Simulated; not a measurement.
Values for one crystal, relaxed and computed with DFT-PBEsol with PAW potentials; other levels are named.

- Volume per atom = 16.23 Å³
- Electronic character = metallic (no gap)
- Density of states at the Fermi level = 1.4 states/eV per atom (mean over ±0.08 eV)
- Formation energy from the elements (no fitted shifts) = -0.24 eV/atom
- Debye temperature from the elastic constants = 440 K
- Hill bulk and shear moduli = 112 and 42.5 GPa
- Pressure derivative B′ = 3.6

Problem. Pick the material that matches.
A) AlNi, CsCl type
B) TiNi, Cmcm (Ti on 4c, Ni on 4c)
C) AlIr, Cmcm (Al on 4c, Ir on 4c)
D) TiAl, P-6m2 (Ti on 1a, Al on 1d)

Solution. D, TiAl, P-6m2 (Ti on 1a, Al on 1d)

The workflow started from a Materials Project entry (that database holds measured and hypothetical structures alike); the Crystallography Open Database copy checked does not list it. With Ti and Al taken as one species the cell has the higher symmetry P6_3/mmc, so it may be an ordered model of a mixed-site phase. It is not the phase usual at ambient conditions (space group No. 123). The cell was relaxed with PBEsol under the symmetry of its start; whether a distortion lowers the energy is not shown. No spin polarisation was allowed. As this level gives no gap, shear constants depend on the k-mesh and smearing (Fermi–Dirac, 0.1 eV here). The references are the lowest solids computed at this level, not always the standard phases.

Potentials: the earlier of the program's two PAW sets. The files were generated under PBE; for other functionals the program regenerates the frozen cores, and for LDA and PBEsol the local potential too.
